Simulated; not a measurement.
CrSBr:
```
CrSBr
1.0
    3.52650     0.00000     0.00000
    0.00000     4.74135     0.00000
    0.00000     0.00000     8.05591
Cr S Br
2 2 2
Direct
  0.50000   0.00000   0.87435
  0.00000   0.50000   0.12565
  0.50000   0.50000   0.92571
  0.00000   0.00000   0.07429
  0.00000   0.00000   0.65337
  0.50000   0.50000   0.34663
```
The run started spin-polarised and ended ferromagnetic.

Relaxed with r²SCAN+D4. Special points in fractions of this cell's reciprocal vectors: Γ (0.000, 0.000, 0.000); X (0.500, 0.000, 0.000); S (0.500, 0.500, 0.000); Y (0.000, 0.500, 0.000); Z (0.000, 0.000, 0.500); U (0.500, 0.000, 0.500); R (0.500, 0.500, 0.500); T (0.000, 0.500, 0.500).

List the band energies nearest the valence-band maximum at these points for r²SCAN+D4 in a plane-wave PAW code.

In eV from the valence-band maximum; about four levels below and three above (degenerate sets whole), none deeper than 8.9 eV; points with the same levels are listed once.

| k | below | above |
|---|---|---|
| Γ ↑ | -0.80 -0.45 -0.35 -0.13 | 0.99 1.04 2.33 |
| X ↑ | -1.18 -1.18 -0.66 -0.66 | 0.93 0.93 2.38 2.38 |
| S ↑ | -1.17 -1.17 -0.76 -0.76 | 2.50 2.50 2.99 2.99 |
| Y ↑ | -0.64 -0.64 -0.61 -0.61 | 2.59 2.59 2.96 2.96 |
| Z ↑ | -1.13 -0.60 -0.45 0.00 | 0.94 1.11 2.41 |
| U ↑ | -1.18 -1.18 -0.61 -0.61 | 0.95 0.95 2.33 2.33 |
| R ↑ | -1.21 -1.21 -0.83 -0.83 | 2.35 2.35 2.89 2.89 |
| T ↑ | -0.68 -0.68 -0.65 -0.65 | 2.58 2.58 2.89 2.89 |
| Γ ↓ | -1.97 -0.95 -0.50 -0.42 | 2.02 2.11 2.18 |
| X ↓ | -1.91 -1.91 -1.65 -1.65 | 2.25 2.25 2.51 2.51 |
| S ↓ | -2.38 -2.38 -1.71 -1.71 | 2.66 2.66 3.23 3.23 |
| Y ↓ | -1.55 -1.55 -1.49 -1.49 | 2.12 2.12 2.90 2.90 |
| Z ↓ | -1.76 -1.76 -1.73 -0.65 -0.52 | 2.09 2.12 2.18 |
| U ↓ | -1.92 -1.92 -1.67 -1.67 | 2.33 2.33 2.55 2.55 |
| R ↓ | -2.57 -2.57 -1.58 -1.58 | 2.58 2.58 3.14 3.14 |
| T ↓ | -1.54 -1.54 -0.84 -0.84 | 2.13 2.13 2.88 2.88 |

Space group Pmmn. The workflow started from a Materials Project entry (that database holds measured and hypothetical structures alike); the Crystallography Open Database copy checked does not list it. Its standing as an ambient phase is unchecked. The cell was relaxed with r²SCAN+D4 under the symmetry of its start; its stability against distortions is not shown here. Spin order of the final state: ferromagnetic, chosen from 5 collinear starts compared on coarse meshes (ties went to the first, and starts can fall back to one state), not a proven ground state. Other orbital occupations within this spin state were not tried. No Hubbard U is applied. Point labels follow the cell of the run. Spin–orbit coupling is left out wherever it is not named.

Potentials: the later of the program's two PAW sets.
